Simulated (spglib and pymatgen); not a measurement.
This cell was written in a non-standard basis with a shifted origin.

```cif
data_Os2Si2
_chemical_formula_sum 'Os2 Si2'
_space_group_name_H-M_alt 'P 1'
_space_group_IT_number 1
_cell_length_a 4.15466
_cell_length_b 2.93779
_cell_length_c 5.08840
_cell_angle_alpha 54.736
_cell_angle_beta 90.000
_cell_angle_gamma 90.000
loop_
_space_group_symop_operation_xyz
  'x, y, z'
loop_
_atom_site_label
_atom_site_type_symbol
_atom_site_fract_x
_atom_site_fract_y
_atom_site_fract_z
_atom_site_occupancy
Os1 Os 0.68685 0.38134 0.28253 1
Os2 Os 0.18685 0.88134 0.78253 1
Si1 Si 0.18685 0.88134 0.28253 1
Si2 Si 0.68685 0.38134 0.78253 1
```

Problem. Determine the space group and list the independent atoms.

Solution. Cubic, point group m-3m, Pearson symbol cP2, CsCl type structure; the primitive cell holds 2 atoms. Sites, in one of the equivalent choices of origin:

Space group Pm-3m (No. 221); a = b = c = 2.938 Å, α = β = γ = 90.00°

```csv
atom,site,symmetry,x,y,z
Si,1b,m-3m,0.5000,0.5000,0.5000
Os,1a,m-3m,0.0000,0.0000,0.0000
```

The structure is the DFT-relaxed one (GGA, GGA+U or r2SCAN) of Materials Project entry mp-10015. (spglib and pymatgen; tolerance 0.01 Å.)
